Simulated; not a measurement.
A generated cell, not matched to a known phase here, of Mg4Se3S: P4/mmm (No. 123), tP8; a = 3.851 Å, b = 3.851 Å, c = 10.875 Å, α = 90.00°, β = 90.00°, γ = 90.00°; Se 1a (0.000, 0.000, 0.000); Se 2h (0.500, 0.500, 0.253); S 1b (0.000, 0.000, 0.500); Mg 2g (0.000, 0.000, 0.259); Mg 1d (0.500, 0.500, 0.500); Mg 1c (0.500, 0.500, 0.000). The numbers are results of PBE (plane waves to 420 eV, PAW, scalar-relativistic), not measurements. Element references, the lowest calculated here: S (Fddd), Mg (P6₃/mmc), Se (P3₁21).

Total energies (eV/atom, σ → 0; comparable only within this code, potentials and settings):

| phase | E (eV/atom) |
|---|---|
| Mg4Se3S (P4/mmm) | -3126.843 |
| S (Fddd) | -902.059 |
| Mg (P6₃/mmc) | -1923.804 |
| Se (P3₁21) | -5469.079 |
| MgS (Fm-3m) | -1414.374 |

Question: What is the formation energy of this P4/mmm form of Mg4Se3S from the elements?

Answer: E_f = -3126.843 − [4 × (-1923.804) + 3 × (-5469.079) + 1 × (-902.059)] / 8 = -1.28 eV/atom (-10.2 eV per formula unit).

A lower structure of this composition may exist.

Static energies, no anion corrections, no zero-point energy. Values are rounded to 0.01 eV/atom. Not shown to be the ambient phase of their composition (a lower form may be missing, and a cell relaxed within its start's symmetry can be a saddle point): Mg4Se3S (P4/mmm). The compounds carry no spin polarisation.
